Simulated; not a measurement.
MoPd:
```
CELL_PARAMETERS angstrom
      2.68274     0.00000     0.00000
      0.00000     2.68274     0.00000
      0.00000     0.00000     4.08596
ATOMIC_POSITIONS crystal
  Pd 0.00000 0.00000 0.00000
  Mo 0.50000 0.50000 0.50000
```

Relaxed with PBEsol. Special points in fractions of this cell's reciprocal vectors: Γ (0.000, 0.000, 0.000); X (0.000, 0.500, 0.000); M (0.500, 0.500, 0.000); Z (0.000, 0.000, 0.500); R (0.000, 0.500, 0.500); A (0.500, 0.500, 0.500).

Problem. List the band energies nearest the Fermi level at these points for plane-wave PAW PBEsol with spin–orbit coupling.

Solution. In eV from the Fermi level; about four levels below and three above (degenerate sets whole), none deeper than 8.9 eV; points with the same levels are listed once.

```json
[
 {"k": "Γ", "below": "-1.52 -1.52 -1.12 -1.12", "above": "2.03 2.03 2.41 2.41"},
 {"k": "X", "below": "-2.47 -2.47 -2.30 -2.30", "above": "0.25 0.25 1.78 1.78"},
 {"k": "M", "below": "-0.40 -0.40 -0.31 -0.31", "above": "1.37 1.37 1.40 1.40"},
 {"k": "Z", "below": "-1.46 -1.46 -1.11 -1.11", "above": "1.05 1.05 1.17 1.17"},
 {"k": "R", "below": "-2.90 -2.90 -2.36 -2.36", "above": "0.01 0.01 0.28 0.28"},
 {"k": "A", "below": "-2.68 -2.68 -0.38 -0.38", "above": "0.99 0.99 5.11 5.11"}
]
```

Space group P4/mmm (L1₀ or tetragonal B2). The start of the workflow was typed in or built on a structure type; neither database checked (COD, Materials Project) lists it. Its standing as an ambient phase is unchecked. Symmetry was held in the PBEsol relaxation; of distortions, only those at the zone centre were tested. No spin polarisation was allowed.

Potentials: the earlier of the program's two PAW sets. The files were generated under PBE; for other functionals the program regenerates the frozen cores, and for LDA and PBEsol the local potential too.
